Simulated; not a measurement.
Task: Name crystals whose computed values (DFT-LDA with PAW potentials) fall in these windows: G_Hill (GPa) 81 to 97; B₀ by P(V) fit (GPa) 180 to 220.

Result: 

```json
[
 {"crystal": "CeO2, fluorite", "G_Hill (GPa)": "87.9", "B₀ by P(V) fit (GPa)": "206"},
 {"crystal": "SnO2, rutile", "G_Hill (GPa)": "92.5", "B₀ by P(V) fit (GPa)": "202"},
 {"crystal": "Ge3N4, P6_3/m (Ge on 6h, N on 2c, N on 6h)", "G_Hill (GPa)": "83.1", "B₀ by P(V) fit (GPa)": "197"},
 {"crystal": "Ni3Sn, Cu3Au type", "G_Hill (GPa)": "95.2", "B₀ by P(V) fit (GPa)": "208"},
 {"crystal": "ZrRu, CsCl type", "G_Hill (GPa)": "84.4", "B₀ by P(V) fit (GPa)": "210"}
]
```
Others may fit too.

In CeO2, the 4f shell of Ce is in the valence. Standing as an ambient phase not checked: Ni3Sn, Cu3Au type; ZrRu, CsCl type. All cells were relaxed under the symmetry of their starts (and spin orders); stability against distortions was not tested throughout. Rows with no word on spin ran without spin polarisation. No Hubbard U is applied. Scalar-relativistic: spin–orbit coupling is off unless named, which matters more the heavier the elements.

Potentials: the later of the program's two PAW sets.
